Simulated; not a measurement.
With LDA in a plane-wave PAW code, BaTiO₃ in the orthorhombic phase (Amm2; Ba on 2a, Ti on 2b, O on 4e, O on 2a) relaxes to a = 3.924 Å, b = 5.588 Å, c = 5.598 Å. Ba has 12 nearest neighbours from 2.73 Å (cuboctahedral). Its formation energy from the elements is -3.33 eV/atom, with no fitted shifts.

The Kohn–Sham gap is 2.03 eV (indirect). Electrons at the band edge weigh 0.42, 0.69, 1.00 mₑ (principal values). The hole mass is 0.81, 1.4, 2.6 mₑ (principal values).

An equation-of-state fit gives a bulk modulus of 149 GPa. Born charges are Ba +2.79, Ti +6.71, O -3.26 to -3.12 e. Without the LO–TO term the highest mode at Γ lies at 510 cm^-1.

This is a known low-temperature phase of the composition, computed here at zero pressure and temperature. The cell was relaxed with LDA under the symmetry of its start. At this level the phase is dynamically unstable (imaginary phonons). The run is not spin-polarised. The references are the lowest solids computed at this level, not always the standard phases (solids in place of the gases). Spin–orbit coupling is left out wherever it is not named.

Potentials: the earlier of the program's two PAW sets. The files were generated under PBE; for other functionals the program regenerates the frozen cores, and for LDA and PBEsol the local potential too.
